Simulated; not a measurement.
MgSiN₂:
```
CELL_PARAMETERS angstrom
      5.23569     0.00000     0.00000
      0.00000     6.40927     0.00000
      0.00000     0.00000     4.95077
ATOMIC_POSITIONS crystal
  N  0.04932 0.09608 0.34755
  N  0.95068 0.90392 0.84755
  N  0.45068 0.59608 0.84755
  N  0.54932 0.40392 0.34755
  N  0.10831 0.65498 0.40918
  N  0.89169 0.34502 0.90918
  N  0.39169 0.15498 0.90918
  N  0.60831 0.84502 0.40918
  Si 0.07074 0.12548 0.99939
  Si 0.92926 0.87452 0.49939
  Si 0.42926 0.62548 0.49939
  Si 0.57074 0.37452 0.99939
  Mg 0.08387 0.62282 0.98789
  Mg 0.91613 0.37718 0.48789
  Mg 0.41613 0.12282 0.48789
  Mg 0.58387 0.87718 0.98789
```

Cartesian axes are those of the cell as given.

Problem. Give the proper piezoelectric stress tensor with relaxed ions from LDA (plane waves, PAW).

Solution. In C/m², rows x, y, z, Voigt columns; mesh uncertainty up to 0.00.
```
 0.00   0.00   0.00   0.00  -0.47   0.00
 0.00   0.00   0.00  -0.34   0.00   0.00
-0.60  -0.82   1.53   0.00   0.00   0.00
```

The elastic tensor of the same run (GPa):

```
 326   156  80.8   0.0   0.0   0.0
 156   319   122   0.0   0.0   0.0
80.8   122   333   0.0   0.0   0.0
 0.0   0.0   0.0   126   0.0   0.0
 0.0   0.0   0.0   0.0  88.3   0.0
 0.0   0.0   0.0   0.0   0.0   133
```

Problem. Convert to strain constants d = e·S.

Solution. In pC/N:
```
 0.0   0.0   0.0   0.0  -5.3   0.0
 0.0   0.0   0.0  -2.7   0.0   0.0
-1.3  -4.5   6.6   0.0   0.0   0.0
```

Space group Pna2_1. Symmetry was held in the LDA relaxation. Signs of piezoelectric constants follow the polarity of the cell as given.

Potentials: the later of the program's two PAW sets.
